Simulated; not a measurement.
Relaxed TiO2 (anatase):

```
TiO2
1.0
   -1.88487     1.88487     4.77774
    1.88487    -1.88487     4.77774
    1.88487     1.88487    -4.77774
Ti O
2 4
Direct
  0.50000   0.50000   0.00000
  0.25000   0.75000   0.50000
  0.29253   0.29253   0.00000
  0.04253   0.54253   0.50000
  0.45747   0.95747   0.50000
  0.70747   0.70747   0.00000
```

In this cell atom 6 (O, nearest neighbour Ti at 1.928 Å; its periodic images, 3.77 Å or more away, move with it) is moved by s along Cartesian [110], unit vector (0.707, 0.707, 0.000); all other atoms and the cell stay fixed.

These are PBEsol (plane waves to 420 eV, PAW, scalar-relativistic) values and carry that method's errors. k mesh 10×10×10 (Γ-centred), Fermi-Dirac smearing 0.05 eV. E stands for the smeared free energy. Compression counts positive. Left out: 4 of 11 points, with atoms too close for the PAW data. F⊥ is the part of the force across the line. The PAW data are the program's earlier set. TiO2 is run without spin polarisation. TiO2 was relaxed with its symmetry unable to fall. The zero of ΔE is the undisplaced structure.

```
s (Å)   P (GPa)  ΔE (meV/cell)  |F⊥| (eV/Å)
------  -------  -------------  -----------
-0.348     4.17              ?        2.718
-0.232     1.85            252        1.546
-0.116     0.46             61            ?
0.000      0.00              0        0.000
0.116      0.46             61            ?
0.232      1.85            252        1.546
0.348      4.17              ?        2.718
```

Task: What belongs in the gaps?

Result: 
- -0.348, ΔE (meV/cell): 591
- -0.116, |F⊥| (eV/Å): 0.690
- 0.116, |F⊥| (eV/Å): 0.690
- 0.348, ΔE (meV/cell): 591

(A displaced cell: forces are minus the slopes of the energy, force constants its curvatures, and phonons follow from these.)
